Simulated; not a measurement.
Nb2H2NO2:
```xyz
7
Lattice="2.9589 0.0000 0.0000 -1.4794 2.5624 0.0000 0.0000 0.0000 42.0000" Properties=species:S:1:pos:R:3 pbc="T T F"
H      0.0000     1.7083    17.1986
O      0.0000     1.7083    18.1787
Nb     1.4794     0.8541    19.6104
N      0.0000     0.0000    21.0000
Nb     0.0000     1.7083    22.3896
O      1.4794     0.8541    23.8213
H      1.4794     0.8541    24.8014
```
The layer is periodic in x and y and isolated along z.

Relaxed with PBE.

Decompose the optical modes at Γ and say which are infrared and Raman allowed.

Point group -3m: 3A1g + 3A2u + 3Eg + 3Eu. Infrared: A2u, Eu. Raman: A1g, Eg.

Assign frequencies (DFPT, plane-wave PAW PBE).

Eg 119, A1g 191, Eu 288, Eg 301, Eu 453, Eg 489, Eu 489, A2u 500, A1g 510, A2u 548, A2u 3418, A1g 3419 cm⁻¹.

Space group P-3m1 (M2XT2 MXene (fcc sites)-type). The layer was typed in or built on a layer type; whether it exists free-standing was not checked. The cell was relaxed with PBE under the symmetry of its start; whether a distortion lowers the energy is not shown. The workflow began spin-polarised and lost its moments. As this level gives no gap, phonon frequencies hold no LO–TO term and depend on the k-mesh and smearing (Fermi–Dirac, 0.1 eV here).

Potentials: the later of the program's two PAW sets.
